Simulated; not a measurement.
With plane-wave PAW LDA, TiGe2 in the orthorhombic phase (Fddd; Ti on 8b, Ge on 16f) relaxes to a = 4.956 Å, b = 8.459 Å, c = 8.636 Å. Against the elements it lies at -0.52 eV/atom, with no fitted shifts.

Electronic character: metallic (no gap).

The bulk modulus is 131 GPa.

The workflow started from a Materials Project entry (that database holds measured and hypothetical structures alike); the Crystallography Open Database files this formula in space group No. 70, but the cells were not matched. Its standing as an ambient phase is unchecked. The LDA relaxation kept the symmetry of its start; whether a distortion lowers the energy is not shown. The run is not spin-polarised. The references are the lowest solids computed at this level, not always the standard phases. Spin–orbit coupling is left out wherever it is not named.

Potentials: the later of the program's two PAW sets.
